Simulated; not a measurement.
Level: r2SCAN, no spin polarisation; 500 eV; 8×8×8 Γ-centred mesh; fermi-dirac occupations (width 0.1 eV); the program, fixed geometry.

Computed maps in the lattice plane spanned by b (left to right, 4.22 Å, 13 points from zero) and c (bottom to top, 4.22 Å, 13 points from zero), 90° apart, at height 0.000 along a. The fields are smooth PAW ones with compensation charges, not the true ones near nuclei.

Valence density. Digits on a logarithmic scale: 0 up to 0.03 e/Å³, each further digit a factor of 1.6, 9 from 1.3 e/Å³ up:
```
9996433334699
9975444444579
7654566665456
4445689986544
3346899998643
3346999999643
3346999999643
3346899998643
4445689986544
7654566665456
9975444444579
9996433334699
9997433334799
```

Question: The cell is YPt3. Which atoms lie within 0.2 Å of this plane, and where (fractions of b and c)?

Answer: Y at (0.00, 0.00), Pt at (0.50, 0.50). The whole cell:
```xyz
4
Lattice="4.2191 0.0000 0.0000 0.0000 4.2191 0.0000 0.0000 0.0000 4.2191" Properties=species:S:1:pos:R:3 pbc="T T T"
Y     0.0000    0.0000    0.0000
Pt    0.0000    2.1095    2.1095
Pt    2.1095    0.0000    2.1095
Pt    2.1095    2.1095    0.0000
```

Origin: a known structure type with other elements, at an estimated volume, so it need not be a known compound.

The run behind this (4 atoms in its input) took 41 s (wall time) on one thread (processor not recorded). The program was a development build.
